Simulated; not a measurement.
A starting guess for ZrN:

```yaml
crystal:
  lattice:
    - [0.00000, 2.22906, 2.22906]
    - [2.22906, 0.00000, 2.22906]
    - [2.22906, 2.22906, 0.00000]
  atoms:
    - { symbol: N, position: [0.00000, 0.00000, 0.00000] }
    - { symbol: Zr, position: [0.50000, 0.50000, 0.50000] }
```

Problem. What pressure does PBE (plane waves, PAW) find here?

Solution. 27.4 GPa.

Problem. Cell and atoms are relaxed under the start's symmetry. What changes?

Solution. The volume grows by 9.5 % and the energy changes by -83 meV/atom; space group Fm-3m. Structure at the end of this first relaxation, on a coarse k-mesh:
```yaml
crystal:
  lattice:
    - [0.00000, 2.29728, 2.29728]
    - [2.29728, 0.00000, 2.29728]
    - [2.29728, 2.29728, 0.00000]
  atoms:
    - { symbol: N, position: [0.00000, 0.00000, 0.00000] }
    - { symbol: Zr, position: [0.50000, 0.50000, 0.50000] }
```

Symmetry was held in the PBE relaxation. No spin polarisation was allowed.

Potentials: the later of the program's two PAW sets.
